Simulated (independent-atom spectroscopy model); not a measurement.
**X-ray reflectivity of AlAs / GaN**

Simulated: specular X-ray reflectivity by Parratt recursion with Névot-Croce roughness and Henke factors; no beam divergence or background; θ is the grazing angle of incidence, not 2θ. Photon energy 6930.3 eV; layers from the top.

```tsv
layer	density (g/cm³)	thickness (nm)	roughness of its top (nm)
AlAs	3.34	3.04	0.56
GaN	6.15	substrate	0.73
```

```
θ (°)  log₁₀ R
  0.1    -0.01
 0.15    -0.01
  0.2    -0.02
 0.25    -0.03
  0.3    -0.04
 0.35    -0.06
  0.4    -0.40
 0.45    -1.11
  0.5    -1.56
 0.55    -1.94
  0.6    -2.29
 0.65    -2.65
  0.7    -3.02
 0.75    -3.43
  0.8    -3.93
 0.85    -4.52
  0.9    -4.77
 0.95    -4.46
    1    -4.22
 1.05    -4.07
  1.1    -3.98
 1.15    -3.94
  1.2    -3.92
 1.25    -3.92
  1.3    -3.94
 1.35    -3.98
  1.4    -4.02
 1.45    -4.07
  1.5    -4.14
 1.55    -4.21
  1.6    -4.28
 1.65    -4.37
  1.7    -4.46
 1.75    -4.56
  1.8    -4.66
 1.85    -4.77
  1.9    -4.89
 1.95    -5.01
    2    -5.14
 2.05    -5.28
  2.1    -5.42
 2.15    -5.57
  2.2    -5.72
 2.25    -5.87
  2.3    -6.02
 2.35    -6.17
  2.4    -6.30
 2.45    -6.42
  2.5    -6.52
 2.55    -6.59
  2.6    -6.65
 2.65    -6.70
  2.7    -6.75
 2.75    -6.79
  2.8    -6.83
 2.85    -6.87
  2.9    -6.93
 2.95    -6.98
    3    -7.04
 3.05    -7.11
```

The reflectivity stays below one half from 0.4° on. Away from its ends the grid shows 1 minimum deeper than 0.02 in log₁₀ R, and log₁₀ R is -7.1 at 3.05°.
